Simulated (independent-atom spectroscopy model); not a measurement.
**X-ray reflectivity of GaAs / SiC**

Calculated: specular X-ray reflectivity by Parratt recursion with Névot-Croce roughness and Henke factors; no beam divergence or background; θ is the grazing angle of incidence, not 2θ. Photon energy 10000 eV; layers from the top.

```csv
layer,density (g/cm³),thickness (nm),roughness of its top (nm)
GaAs,5.15,13.7,0.52
SiC,3.21,substrate,0.93
```

(θ (°), log₁₀ R): (0.100, -0.01), (0.150, -0.01), (0.200, -0.03), (0.250, -0.40), (0.300, -1.10), (0.350, -1.90), (0.400, -1.96), (0.450, -2.05), (0.500, -2.37), (0.550, -2.80), (0.600, -2.96), (0.650, -2.94), (0.700, -3.05), (0.750, -3.31), (0.800, -3.60), (0.850, -3.69), (0.900, -3.70), (0.950, -3.80), (1.000, -4.00), (1.050, -4.21), (1.100, -4.31), (1.150, -4.35), (1.200, -4.44), (1.250, -4.61), (1.300, -4.77), (1.350, -4.88), (1.400, -4.95), (1.450, -5.05), (1.500, -5.18), (1.550, -5.32), (1.600, -5.43), (1.650, -5.53), (1.700, -5.63), (1.750, -5.75), (1.800, -5.88), (1.850, -6.00), (1.900, -6.10), (1.950, -6.22), (2.000, -6.34), (2.050, -6.46)

The reflectivity stays below one half from 0.25° on. Away from its ends the grid shows 1 minimum deeper than 0.02 in log₁₀ R, and log₁₀ R is -6.5 at 2.05°.
